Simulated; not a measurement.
# Ga4SbAs and its competing phases

Method: DFT PBE, scalar-relativistic, plane waves, PAW. All cells share a 420 eV cutoff and Γ-centred k meshes spaced at most about 0.3 Å⁻¹ (about 0.25 or finer for metals, 2π included). No spin polarisation.

The zero of energy is the elements' standard structures at the same level; no fitted shifts are applied.

Temperature and zero-point effects are left out. These runs have no spin–orbit coupling, which can matter for Sb. The reference form of As is held partly by dispersion forces, which this level lacks.

The competitors are the elements and 8 reference phases of this chemical system (from databases or known types: Ga2SbAs, Ga3As, Ga3Sb, GaAs, GaSb, GaSb3, GaSbAs2, SbAs), relaxed at the same level; other known phases may be missing.

The candidate was reached from: TmAlCo4 type (P-6m2).

```
Ga Sb As
1.0
     5.37266    0.00000    0.00000
    -2.68633    4.65286    0.00000
     0.00000    0.00000    5.45184
Ga Sb As
4 1 1
Direct
  0.33333 0.66667 0.00000
  0.16790 0.33580 0.50000
  0.66420 0.83210 0.50000
  0.16790 0.83210 0.50000
  0.00000 0.00000 0.00000
  0.66667 0.33333 0.00000
```

**Question.** Where does it stand against these competitors?

**Answer.** Not stable. Its formation energy is 0.278 eV/atom. The lowest competing mixture at this composition is this:

```
phase      space group   source  share of atoms  ΔE_f (eV/atom)
   Ga                -  element          0.3333         -0.0013
 GaAs  F-43m (No. 216)      COD          0.3333          -0.352
 GaSb  F-43m (No. 216)      COD          0.3333          -0.166
```

The lowest database cell of Ga (-0.0013) lies slightly below the reference, hence the non-zero entry.

The mixture lies at -0.173 eV/atom, and the candidate lies 0.45 eV/atom above it. The candidate matches no cell in the subsets of the Crystallography Open Database and the Materials Project at hand. The margin is far too high for a likely synthesis.
